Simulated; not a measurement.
# NbP: computed property card

NbP:
```xyz
2
Lattice="3.0786 0.0000 0.0000 0.0000 3.0786 0.0000 0.0000 0.0000 3.0786" Properties=species:S:1:pos:R:3 pbc="T T T"
Nb     0.0000     0.0000     0.0000
P      1.5393     1.5393     1.5393
```

Space group Pm-3m (No. 221), CsCl type; conventional cell a = 3.079 Å, b = 3.079 Å, c = 3.079 Å, α = 90.00°, β = 90.00°, γ = 90.00°.

Method: PBEsol (plane waves, PAW). Structure relaxed to zero pressure with the same functional. Other levels are named where they apply.

Cell and energy:

```
Property                                                      Result
-----------------------------------------------------  -------------
Volume per atom                                             14.59 Å³
Density                                                   7.05 g/cm³
Formation energy from the elements (no fitted shifts)  -0.77 eV/atom
```

Electronic structure:

```
Property                                                                     Value
------------------------------------  --------------------------------------------
Electronic character                                             metallic (no gap)
Density of states at the Fermi level  0.53 states/eV per atom (mean over ±0.08 eV)
Gap with spin–orbit coupling                                       none (metallic)
```

Mechanics:

```
Property                                                                       Value
--------------------------------------------  --------------------------------------
Bulk modulus (Birch–Murnaghan fit)                                           207 GPa
Pressure derivative B′                                                           4.3
Elastic constants (relaxed ions, GPa)                C11 = 385, C12 = 121, C44 = 128
Mechanical stability                          stable (all eigenvalues of C positive)
Hill bulk and shear moduli                                           209 and 130 GPa
Young's modulus                                                              322 GPa
Poisson's ratio                                                                 0.24
Debye temperature from the elastic constants                                   580 K
```

Phonons:

```
Item                                           Result
-----------------------------  ----------------------
Highest zone-centre frequency                212 cm⁻¹
Zone-centre stability          no imaginary mode at Γ
```

The cell is a constructed one: a structure type filled with these elements; neither database checked (COD, Materials Project) lists it. COD files the formula under space group No. 141, so this cell is another polymorph or a model. Whether it is the stable phase at ambient conditions was not checked. The PBEsol relaxation kept the symmetry of its start. No spin polarisation was allowed. As this level gives no gap, shear constants depend on the k-mesh and smearing (Fermi–Dirac, 0.1 eV here). As this level gives no gap, phonon frequencies hold no LO–TO term and depend on the k-mesh and smearing (Fermi–Dirac, 0.1 eV here). The references are the lowest solids computed at this level, not always the standard phases. Spin–orbit coupling is left out wherever it is not named.

Potentials: the earlier of the program's two PAW sets. The files were generated under PBE; for other functionals the program regenerates the frozen cores, and for LDA and PBEsol the local potential too.
